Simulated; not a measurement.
The cell below belongs to a search over invented structures; it isn't taken from experiment.

Input and command of a plane-wave DFT calculation:

```yaml
crystal:
  lattice:
    - [-1.7632716045, 1.7632716045, 4.8624845903]
    - [1.7632716045, -1.7632716045, 4.8624845903]
    - [1.7632716045, 1.7632716045, -4.8624845903]
  atoms:
    - { symbol: Ta, position: [0.356440269, 0.356440269, 0.0] }
    - { symbol: Ta, position: [0.643559731, 0.643559731, 0.0] }
    - { symbol: "N", position: [0.75, 0.25, 0.5] }
    - { symbol: "N", position: [0.25, 0.75, 0.5] }
    - { symbol: O, position: [0.0, 0.0, 0.0] }
basis:
  ecutwfc: 420
kpoints:
  mp_grid: { grid: [14, 14, 14] }
hamiltonian:
  xc: pbe
scf:
  occupations: { method: gaussian, width: 0.1 }
output:
  forces: true
  stress: true
  eigenvalues: true
relax:
  adjacent_minimum: "off"
  f_tol: 0.01
  max_steps: 80
  cell: { stress_tol: 0.05 }
```

```bash
dft run input.yaml --threads 1 --pin off --max-ram 2560MiB --backend cpu --events-out ev --progress --plain --runs-dir out
```

Processor: Arm Neoverse V2, 1 thread, on a host shared with other jobs.

Problem. How long does it run, and how much memory does it take?

Solution. About 90 s, peak memory 0.56 GiB. It solves 26 bands at 244 k points (after reduction by symmetry) with about 1177 plane waves (on the last cell), in 27 SCF iterations over 4 ionic steps.
